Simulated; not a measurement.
In DFT-PBE with PAW potentials, LaAl2Si2 in the trigonal phase (P-3m1; La on 1a, Al on 2d, Si on 2d) relaxes to a = 4.248 Å, c = 6.994 Å. Against the elements it lies at -0.42 eV/atom, with no fitted shifts.

Electronic character: metallic (no gap). Gap from PBE with spin–orbit coupling: none (metallic).

The bulk modulus is 72.4 GPa. The relaxed-ion elastic constants in GPa are C11 = 120, C12 = 40.9, C13 = 53.4, C14 = -16.4, C33 = 127, C44 = 47.6. The elastic constants imply a Debye temperature near 380 K. The highest mode at Γ lies at 362 cm^-1. Bader charges are La +1.33, Al +1.61, Si -2.28 e.

The workflow started from a Materials Project entry (that database holds measured and hypothetical structures alike); the Crystallography Open Database copy checked does not list it. Its standing as an ambient phase is unchecked. Symmetry was held in the PBE relaxation; of distortions, only those at the zone centre were tested. As this level gives no gap, shear constants depend on the k-mesh and smearing (Fermi–Dirac, 0.1 eV here). As this level gives no gap, phonon frequencies hold no LO–TO term and depend on the k-mesh and smearing (Fermi–Dirac, 0.1 eV here). The references are the lowest solids computed at this level, not always the standard phases. Spin–orbit coupling is left out wherever it is not named.

Potentials: the later of the program's two PAW sets.
